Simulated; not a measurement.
Be:
```
CELL_PARAMETERS angstrom
      2.13247     0.00000     0.00000
     -1.06624     1.84677     0.00000
      0.00000     0.00000    26.00000
ATOMIC_POSITIONS crystal
  Be 0.00000 0.00000 0.50000
```
The layer is periodic in x and y and isolated along z.

Relaxed with r²SCAN+D4.

Question: All from r²SCAN+D4 in a plane-wave PAW code, unless another level is named. Give the electronic character.

Answer: metallic.

Question: Next, the work function?

Answer: 4.83 eV.

Space group P6/mmm (flat triangular-type). The layer was typed in or built on a layer type; whether it exists free-standing was not checked. It is flat by the symmetry kept. The cell was relaxed with r²SCAN+D4 under the symmetry of its start; whether a distortion lowers the energy is not shown. The pairwise dispersion correction was not fitted to metals.

Potentials: the later of the program's two PAW sets.
